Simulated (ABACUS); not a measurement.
Band structure of AlN (P6_3mc, 8 atoms in the cell; from Materials Project mp-661).

```xyz
8
Lattice="3.1286 0.0000 0.0000 0.0000 5.4189 0.0000 0.0000 0.0000 5.0170" Properties=species:S:1:pos:R:3 pbc="T T T"
Al     1.5643     0.9031     2.5049
Al     0.0000     1.8063     5.0134
Al     0.0000     3.6126     2.5049
Al     1.5643     4.5157     5.0134
N      1.5643     0.9031     4.4185
N      0.0000     1.8063     1.9100
N      0.0000     3.6126     4.4185
N      1.5643     4.5157     1.9100
```

Computed with PBE, PseudoDojo 0.5 standard norm-conserving PBE (tails mended) pseudopotentials (plane waves; ABACUS).

Settings: KPT = Gamma 6 3 4 0 0 0; basis_type = pw; ecutwfc = 84 Ry; smearing_method = fd; smearing_sigma = 0.00367493 Ry; potentials = PseudoDojo 0.5 standard norm-conserving PBE (tails mended); symmetry = 1; symmetry_prec = 1e-05; ks_solver = dav_subspace; scf_nmax = 100; scf_thr = 1.0e-09 Ry; mixing_type = pulay.

The structure comes from a collection of computed structures, made at another level of theory; the collection holds predicted forms beside known ones.

Task: Predict the gap along the standard path.

Result: The gap along the path of this cell's zone is 4.05 eV.

Points are given in units of this cell's reciprocal vectors. Levels in eV from the top of the valence band on the path, bands 13 to 20:
```csv
point,13,14,15,16,17,18,19,20
Γ (0 0 0),-0.68,-0.20,-0.20,0.00,4.05,5.77,5.79,6.54
X (-0.5 0 0),-1.77,-1.77,-1.41,-1.41,5.72,5.72,7.77,7.77
S (-0.5 0 -0.5),-0.96,-0.96,-0.96,-0.96,6.58,6.58,6.58,6.58
Y (0 0 -0.5),-0.53,-0.53,-0.53,-0.53,5.26,5.26,6.32,6.32
Z (0 -0.5 0),-0.43,-0.43,-0.40,-0.40,6.07,6.07,7.53,7.53
U (-0.5 -0.5 0),-1.74,-1.74,-0.68,-0.68,5.77,5.77,5.79,5.79
R (-0.5 -0.5 -0.5),-1.35,-1.35,-1.35,-1.35,5.26,5.26,5.26,5.26
T (0 -0.5 -0.5),-1.02,-1.02,-1.02,-1.02,6.45,6.45,6.45,6.45
```

The labels belong to the zone of the cell as typed, which is larger than the primitive one, so the bands are folded: a gap that looks direct here can be indirect in the primitive zone.

“Tails mended”: in these copies of the files the far tail of each local potential was reset to the Coulomb form.
